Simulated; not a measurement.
Al3Cr:
```yaml
crystal:
  lattice:
    - [3.82110, 0.00000, 0.00000]
    - [0.00000, 3.82110, 0.00000]
    - [0.00000, 0.00000, 8.04973]
  atoms:
    - { symbol: Al, position: [0.00000, 0.50000, 0.25000] }
    - { symbol: Al, position: [0.50000, 0.00000, 0.25000] }
    - { symbol: Al, position: [0.00000, 0.00000, 0.50000] }
    - { symbol: Cr, position: [0.00000, 0.00000, 0.00000] }
    - { symbol: Al, position: [0.50000, 0.00000, 0.75000] }
    - { symbol: Al, position: [0.00000, 0.50000, 0.75000] }
    - { symbol: Al, position: [0.50000, 0.50000, 0.00000] }
    - { symbol: Cr, position: [0.50000, 0.50000, 0.50000] }
```

Relaxed with r²SCAN. The run started spin-polarised and ended antiferromagnetic, with the two Cr atoms of the cell antiparallel.

Question: Which orbitals make up the states near the Fermi level in DFT-r²SCAN with PAW potentials?

Answer: Within 0.5 eV of the Fermi level: Cr 3d 51 %, Al 3p 34 %, Al 3s 8 %. Projections are on Löwdin-orthogonalised atomic valence shells; empty p or d shells of many metals are not among them.

Question: Tabulate the density of states.

Answer: States/eV per cell of 8 atoms, in 0.25 eV bins, energy from the Fermi level.

| E (eV) | total | Cr 3d | Al 3p | Al 3s |
|---|---|---|---|---|
| -7.85 | 1.31 | 0.07 | 0.77 | 0.41 |
| -7.60 | 1.86 | 0.11 | 1.11 | 0.56 |
| -7.35 | 1.87 | 0.13 | 1.11 | 0.56 |
| -7.10 | 1.81 | 0.15 | 1.07 | 0.53 |
| -6.85 | 1.72 | 0.16 | 1.02 | 0.49 |
| -6.60 | 1.58 | 0.15 | 0.95 | 0.42 |
| -6.35 | 1.67 | 0.17 | 1.01 | 0.42 |
| -6.10 | 1.82 | 0.18 | 1.10 | 0.46 |
| -5.85 | 2.16 | 0.21 | 1.29 | 0.56 |
| -5.60 | 1.84 | 0.20 | 1.11 | 0.44 |
| -5.35 | 2.42 | 0.32 | 1.39 | 0.62 |
| -5.10 | 2.43 | 0.36 | 1.39 | 0.58 |
| -4.85 | 2.22 | 0.38 | 1.27 | 0.49 |
| -4.60 | 2.45 | 0.43 | 1.47 | 0.46 |
| -4.35 | 2.83 | 0.53 | 1.74 | 0.44 |
| -4.10 | 2.98 | 0.59 | 1.88 | 0.38 |
| -3.85 | 2.65 | 0.61 | 1.64 | 0.31 |
| -3.60 | 2.67 | 0.74 | 1.53 | 0.31 |
| -3.35 | 2.88 | 0.93 | 1.48 | 0.37 |
| -3.10 | 3.71 | 1.23 | 1.79 | 0.56 |
| -2.85 | 4.31 | 1.67 | 1.99 | 0.52 |
| -2.60 | 5.24 | 2.39 | 2.26 | 0.43 |
| -2.35 | 5.98 | 3.11 | 2.28 | 0.43 |
| -2.10 | 5.61 | 3.09 | 1.97 | 0.40 |
| -1.85 | 5.60 | 3.25 | 1.92 | 0.30 |
| -1.60 | 6.12 | 3.77 | 1.77 | 0.43 |
| -1.35 | 5.70 | 3.61 | 1.56 | 0.36 |
| -1.10 | 8.19 | 5.67 | 2.07 | 0.25 |
| -0.85 | 5.36 | 3.23 | 1.68 | 0.24 |
| -0.60 | 3.48 | 1.95 | 1.11 | 0.23 |
| -0.35 | 3.20 | 1.72 | 1.08 | 0.23 |
| -0.10 | 2.87 | 1.51 | 1.02 | 0.18 |
| 0.15 | 1.79 | 0.88 | 0.62 | 0.17 |
| 0.40 | 1.42 | 0.64 | 0.48 | 0.17 |
| 0.65 | 1.61 | 0.66 | 0.58 | 0.18 |
| 0.90 | 2.95 | 1.14 | 1.07 | 0.35 |
| 1.15 | 3.91 | 1.53 | 1.43 | 0.47 |
| 1.40 | 5.50 | 2.41 | 1.92 | 0.63 |
| 1.65 | 5.41 | 2.51 | 1.62 | 0.69 |
| 1.90 | 5.53 | 2.55 | 1.68 | 0.68 |
| 2.15 | 4.75 | 2.22 | 1.31 | 0.64 |
| 2.40 | 5.43 | 2.70 | 1.36 | 0.71 |
| 2.65 | 5.23 | 2.80 | 1.20 | 0.64 |
| 2.90 | 4.93 | 2.25 | 1.18 | 0.87 |
| 3.15 | 4.53 | 1.51 | 1.28 | 0.97 |
| 3.40 | 3.32 | 1.09 | 1.03 | 0.60 |
| 3.65 | 4.16 | 1.41 | 1.22 | 0.91 |
| 3.90 | 5.56 | 1.70 | 1.78 | 1.29 |
| 4.15 | 4.56 | 1.19 | 1.65 | 0.98 |
| 4.40 | 4.26 | 0.96 | 1.57 | 0.98 |
| 4.65 | 3.81 | 0.74 | 1.52 | 0.85 |

Space group I4/mmm. The workflow started from a Materials Project entry (that database holds measured and hypothetical structures alike); the Crystallography Open Database copy checked does not list it. With Al and Cr taken as one species the sites form a face-centred cubic lattice slightly stretched along c, so it may be an ordered model of a mixed-site phase. Its standing as an ambient phase is unchecked. Symmetry was held in the r²SCAN relaxation, as lowered by the spin order; its stability against distortions is not shown here. Spin order of the final state: antiferromagnetic, chosen from 5 collinear starts compared on coarse meshes (ties went to the first, and starts can fall back to one state), not a proven ground state. Other orbital occupations within this spin state were not tried.

Potentials: the later of the program's two PAW sets.
